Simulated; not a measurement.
Input:

LiHS:
```
LiHS
1.0
    0.00000     2.78642    -2.77066
    0.00000     2.78642     2.77066
    6.10860     0.00000     0.00000
Li S H
2 2 2
Direct
  0.49980   0.50020   0.50000
  0.49980   0.50020   0.00000
  0.52848   0.99800   0.75000
  0.00200   0.47152   0.25000
  0.00539   0.12946   0.25000
  0.87054   0.99461   0.75000
```

This is the r²SCAN-relaxed structure. x, y and z are the axes in which the lattice vectors are written.

**Question.** All from r²SCAN in a plane-wave PAW code, unless another level is named. Predict the static dielectric constant ε0 (ions relaxed, cell fixed).

**Answer.** 5.06 (xx), 4.87 (yy), 4.86 (zz).

**Question.** Predict the electronic dielectric constant ε∞ (DFPT).

**Answer.** 2.97 (xx), 2.98 (yy), 2.98 (zz).

**Question.** Next, the Bader charges?

**Answer.** Li +0.89, S -0.85, H -0.04 e.

Space group Ama2. The workflow started from an entry of the Crystallography Open Database (COD), which files this formula under 3 space groups. Its standing as an ambient phase is unchecked. The cell was relaxed with r²SCAN under the symmetry of its start. At this level the phase is mechanically unstable.

Potentials: the later of the program's two PAW sets.
